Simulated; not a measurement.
# Data sheet: SiC (DFT)

SiC:
```yaml
crystal:
  lattice:
    - [2.61909, 0.00000, 0.00000]
    - [0.00000, 2.61909, 0.00000]
    - [0.00000, 0.00000, 2.61909]
  atoms:
    - { symbol: Si, position: [0.00000, 0.00000, 0.00000] }
    - { symbol: C, position: [0.50000, 0.50000, 0.50000] }
```

Space group Pm-3m (No. 221), CsCl type; conventional cell a = 2.619 Å, b = 2.619 Å, c = 2.619 Å, α = 90.00°, β = 90.00°, γ = 90.00°.

Method: r²SCAN in a plane-wave PAW code. Structure relaxed to zero pressure with the same functional. Other levels are named where they apply.

Cell and energy:

```
Item                                                         Result
-----------------------------------------------------  ------------
Volume per atom                                             8.98 Å³
Density                                                  3.71 g/cm³
Formation energy from the elements (no fitted shifts)  2.04 eV/atom
```

Electronic structure:

```
Quantity                                                                     Value
------------------------------------  --------------------------------------------
Electronic character                                             metallic (no gap)
Density of states at the Fermi level  0.38 states/eV per atom (mean over ±0.08 eV)
```

Mechanics:

```
Quantity                                                               Result
-------------------------------------  --------------------------------------
Bulk modulus (Birch–Murnaghan fit)                                    187 GPa
Pressure derivative B′                                                    4.7
Elastic constants (relaxed ions, GPa)       C11 = 268, C12 = 145, C44 = -76.2
Mechanical stability                   unstable (C has a negative eigenvalue)
```

Charges:

```
Item                         Value
-------------  -------------------
Bader charges  Si +1.51, C -1.51 e
```

The cell is a constructed one: a structure type filled with these elements; neither database checked (COD, Materials Project) lists it. It is not the phase usual at ambient conditions (space group No. 186, 216). The cell was relaxed with r²SCAN under the symmetry of its start. As this level gives no gap, shear constants depend on the k-mesh and smearing (Fermi–Dirac, 0.1 eV here). The references are the lowest solids computed at this level, not always the standard phases.

Potentials: the later of the program's two PAW sets.
